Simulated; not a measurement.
Consider the following.

TiSb:
```yaml
crystal:
  lattice:
    - [4.06303, 0.00000, 0.00000]
    - [-2.03151, 3.51868, 0.00000]
    - [0.00000, 0.00000, 6.16339]
  atoms:
    - { symbol: Ti, position: [0.00000, 0.00000, 0.00000] }
    - { symbol: Ti, position: [0.00000, 0.00000, 0.50000] }
    - { symbol: Sb, position: [0.33333, 0.66667, 0.25000] }
    - { symbol: Sb, position: [0.66667, 0.33333, 0.75000] }
```

This is the r²SCAN-relaxed structure.

Task: All from r²SCAN in a plane-wave PAW code, unless another level is named. Give the electronic character.

Result: metallic (no gap).

Task: What about the formation energy from the elements (no fitted shifts)?

Result: -0.57 eV/atom.

Task: Give the density of states at the Fermi level.

Result: 0.83 states/eV per atom (mean over ±0.08 eV).

Space group P6_3/mmc (NiAs type). The first step of the workflow began from a Materials Project structure, measured or hypothetical; the Crystallography Open Database files this formula in space group No. 194, but the cells were not matched. Its standing as an ambient phase is unchecked. The cell was relaxed with r²SCAN under the symmetry of its start; whether a distortion lowers the energy is not shown. The run is not spin-polarised. The references are the lowest solids computed at this level, not always the standard phases. Scalar-relativistic: spin–orbit coupling is off unless named, which matters more the heavier the elements.

Potentials: the later of the program's two PAW sets.
